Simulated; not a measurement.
**Property card for two-dimensional Hf**

Hf:
```yaml
crystal:
  lattice:
    - [2.91580, 0.00000, 0.00000]
    - [-1.45790, 2.52516, 0.00000]
    - [0.00000, 0.00000, 26.00000]
  atoms:
    - { symbol: Hf, position: [0.00000, 0.00000, 0.50000] }
```
The run is spin-polarised; the spin of the one atom points up.
The layer is periodic in x and y and isolated along z.

Method: r²SCAN+D4 in a plane-wave PAW code. Lattice and atoms are relaxed at this level; other levels are named.

### Structure

| Property | Value |
|---|---|
| In-plane lattice | a = 2.916 Å |
| Distance between the outermost nuclei | 0.00 Å |

### Electronic structure

| Item | Result |
|---|---|
| Electronic character | metallic |
| Work function | 4.55 eV |

### Magnetism

| Quantity | Value |
|---|---|
| Magnetic order | ferromagnetic |
| Net moment | 0.32 μB per atom |

Space group P6/mmm (flat triangular-type). The layer was typed in or built on a layer type; whether it exists free-standing was not checked. It is flat by the symmetry kept. The cell was relaxed with r²SCAN+D4 under the symmetry of its start; its stability against distortions is not shown here. Spin order of the final state: ferromagnetic, the only order run, not a proven ground state. The cell computed holds one magnetic atom, so no antiferromagnetic order was within reach. Other orbital occupations within this spin state were not tried. The pairwise dispersion correction was not fitted to metals. Scalar-relativistic: spin–orbit coupling is off unless named, which matters more the heavier the elements.

Potentials: the later of the program's two PAW sets.
